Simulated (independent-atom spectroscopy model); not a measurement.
## X-ray reflectivity of AlN / GaAs

Model calculation of the specular X-ray reflectivity by Parratt recursion with Névot-Croce roughness and Henke factors; no beam divergence or background; θ is the grazing angle of incidence, not 2θ. Photon energy 8047.8 eV; layers from the top.

| layer | density (g/cm³) | thickness (nm) | roughness of its top (nm) |
| --- | --- | --- | --- |
| AlN | 2.87 | 13.3 | 0.81 |
| GaAs | 5.32 | substrate | 0.27 |

(θ (°), log₁₀ R): (0.100, -0.01), (0.150, -0.01), (0.200, -0.02), (0.250, -0.03), (0.300, -0.29), (0.350, -1.21), (0.400, -1.36), (0.450, -1.74), (0.500, -2.40), (0.550, -4.06), (0.600, -3.05), (0.650, -2.70), (0.700, -2.70), (0.750, -2.93), (0.800, -3.42), (0.850, -4.68), (0.900, -4.28), (0.950, -3.69), (1.000, -3.56), (1.050, -3.67), (1.100, -4.00), (1.150, -4.69), (1.200, -5.37), (1.250, -4.57), (1.300, -4.31), (1.350, -4.31), (1.400, -4.49), (1.450, -4.87), (1.500, -5.36), (1.550, -5.26), (1.600, -4.98), (1.650, -4.89), (1.700, -4.96), (1.750, -5.16), (1.800, -5.43), (1.850, -5.57), (1.900, -5.49), (1.950, -5.40), (2.000, -5.41), (2.050, -5.50), (2.100, -5.66), (2.150, -5.79), (2.200, -5.83), (2.250, -5.81), (2.300, -5.82), (2.350, -5.86), (2.400, -5.95), (2.450, -6.04), (2.500, -6.11), (2.550, -6.14)

The reflectivity stays below one half from 0.35° on. Away from its ends the grid shows 5 minima deeper than 0.02 in log₁₀ R, and log₁₀ R is -6.1 at 2.55°.
